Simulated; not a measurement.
Rb (β-Sn type, space group No. 141) at seven volumes, plane-wave PAW r²SCAN, shape and atoms relaxed at each. One row is withheld.

```
V (Å³/atom)  P (GPa)
-----------  -------
87.825          0.27
90.720          0.16
93.616             ?
96.511          0.00
99.406         -0.07
102.302        -0.12
105.197        -0.17
```

Task: Fit the shown pressures and predict the withheld one.

Result: P = (3/2)B₀(x^(7/2) − x^(5/2))[1 + (3/4)(B′ − 4)(x − 1)] with x = (V₀/V)^(2/3). Least squares on the six rows gives V₀ = 96.391 Å³/atom, B₀ = 2.3 GPa, B′ = 4.46. At V = 93.616, x = 1.0197 and P = 0.07 GPa. The run itself gave 0.08 GPa.

Space group I4_1/amd (β-Sn type). The cell is a constructed one: a structure type filled with these elements; the Crystallography Open Database copy checked does not list it. It is not the phase usual at ambient conditions (space group No. 229). The r²SCAN relaxation kept the symmetry of its start; of distortions, only those at the zone centre were tested.

Potentials: the later of the program's two PAW sets.
